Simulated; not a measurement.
A structure of ScF3 relaxed with PBEsol (plane waves to 420 eV, PAW, scalar-relativistic); single points at other levels follow on the same geometry (PAW; HSE06 at 420 eV on a 6×6×6 k-mesh; no spin-orbit coupling). Space group Pm-3m (No. 221).

Space group Pm-3m (No. 221); a = b = c = 4.020 Å, α = β = γ = 90.00°

| atom | site | symmetry | x | y | z |
|---|---|---|---|---|---|
| F | 3c | 4/mm.m | 0.0000 | 0.5000 | 0.5000 |
| Sc | 1b | m-3m | 0.5000 | 0.5000 | 0.5000 |

```csv
level,gap (eV),kind,conduction minimum
PBEsol,6.26,indirect,Γ
HSE06,…,–,…
```

### Question
Some entries are withheld; supply them.

### Answer

- HSE06, gap (eV): 8.84
- HSE06, conduction minimum: Γ

HSE06 gaps come from a coarse mesh plus a few chosen points, so they may be too large. No spin polarisation in the result.

The run could not lose the symmetry of its start.
